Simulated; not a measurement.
Clean, relaxed (110) surface of C, space group Fd-3m (No. 227) (top face towards +c; atoms held fixed, by place in the list: 1, 2, 3, 4, 5, 6):

```xyz
12
Lattice="2.5129 0.0000 0.0000 0.0000 3.5538 0.0000 0.0000 0.0000 23.2823" Properties=species:S:1:pos:R:3 pbc="T T T"
C     1.2565    0.0000    8.5000
C     0.0000    0.8885    8.5000
C     0.0000    1.7769    9.7565
C     1.2565    2.6654    9.7565
C     1.2565    0.0000   11.0129
C     0.0000    0.8885   11.0129
C     0.0000    1.7812   12.2638
C     1.2565    2.6610   12.2638
C     1.2565    0.0348   13.5532
C     0.0000    0.8536   13.5532
C     0.0000    1.8822   14.6076
C     1.2565    2.5601   14.6076
```

Computed with an electronic-structure code, DFT PBEsol, scalar-relativistic, plane waves, PAW. Settings: cutoff 420 eV, Γ-centred mesh 11×8×1 on the computed 12-atom cell, Gaussian smearing of 0.05 eV; no spin polarisation. The cell repeats along c with a dipole correction in the vacuum.

With the adsorbate the run is spin-polarised, so any moments that the slab's own atoms take up count into E_ads.

The adsorption energy is E(slab + adsorbate) − E(slab) − E(free adsorbate, spin-polarised where open-shell). With the adsorbate the cell is lengthened along c to keep the vacuum.

**Question.** B (atom) is put at the hollow (C-C-C) at (0.50, 0.26) site, one adsorbate per 8.9 Å². What structure does it relax to?

**Answer.** E_ads = -5.43 eV. Contacts: B–C 1.63 Å.

```
C B
1.0
     2.51292    0.00000    0.00000
     0.00000    3.55381    0.00000
     0.00000    0.00000   25.28231
C B
12 1
Direct
  0.50000 0.00000 0.33620
  0.00000 0.25000 0.33620
  0.00000 0.50000 0.38590
  0.50000 0.75000 0.38590
  0.50000 0.00000 0.43560
  0.00000 0.25000 0.43560
  0.00000 0.50070 0.48531
  0.50000 0.74918 0.48527
  0.50000 0.99909 0.53474
  0.00000 0.25149 0.53512
  0.00000 0.49290 0.58656
  0.50000 0.75422 0.58733
  0.50000 0.12533 0.62548
```

Each end is the local minimum or symmetric point that its start leads to. The slab is only 6.3 Å thick, so the energies aren't converged with thickness.

Wall time of the runs, where recorded: PBEsol cell relaxation (2 atoms), 2 s; PBEsol single point, 2.8 min; PBEsol relaxation (4 runs, 12 to 13 atoms), 8.1 to 22 min each. They ran on one thread of Intel Xeon 6975P-C (Granite Rapids) or Intel Xeon at 2.5 GHz (Skylake/Cascade Lake), where recorded. Each time covers all that its run computed. Some hosts were shared, and the program was a development build.
